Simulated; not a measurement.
YbSn:
```yaml
crystal:
  lattice:
    - [3.44942, 0.00000, 0.00000]
    - [0.00000, 3.44942, 0.00000]
    - [0.00000, 0.00000, 4.43460]
  atoms:
    - { symbol: Sn, position: [0.00000, 0.00000, 0.00000] }
    - { symbol: Yb, position: [0.50000, 0.50000, 0.50000] }
```

Relaxed with r²SCAN. Special points in fractions of this cell's reciprocal vectors: Γ (0.000, 0.000, 0.000); X (0.000, 0.500, 0.000); M (0.500, 0.500, 0.000); Z (0.000, 0.000, 0.500); R (0.000, 0.500, 0.500); A (0.500, 0.500, 0.500).

Problem. List the band energies nearest the Fermi level at these points for DFT-r²SCAN with spin–orbit coupling with PAW potentials.

Solution. In eV from the Fermi level; about four levels below and three above (degenerate sets whole), none deeper than 8.9 eV; points with the same levels are listed once.

```json
[
 {"k": "Γ", "below": "-0.26 -0.26 -0.26 -0.26 -0.20 -0.20", "above": "0.02 0.02 0.74 0.74"},
 {"k": "X", "below": "-0.19 -0.19 -0.17 -0.17", "above": "1.28 1.28 2.55 2.55"},
 {"k": "M", "below": "-0.16 -0.16 -0.12 -0.12", "above": "0.56 0.56 1.90 1.90"},
 {"k": "Z", "below": "-0.19 -0.19 -0.18 -0.18", "above": "1.02 1.02 1.79 1.79"},
 {"k": "R", "below": "-0.18 -0.18 -0.17 -0.17", "above": "3.89 3.89 4.42 4.42"},
 {"k": "A", "below": "-0.19 -0.19 -0.13 -0.13", "above": "3.14 3.14 3.91 3.91"}
]
```

Space group P4/mmm (L1₀ or tetragonal B2). The workflow started from an entry of the Crystallography Open Database (COD). Whether it is the stable phase at ambient conditions was not checked. The r²SCAN relaxation kept the symmetry of its start; whether a distortion lowers the energy is not shown. The workflow began spin-polarised and lost its moments. The levels are those of the non-magnetic state. The 4f shell is in the valence. No Hubbard U is applied.

Potentials: the later of the program's two PAW sets.
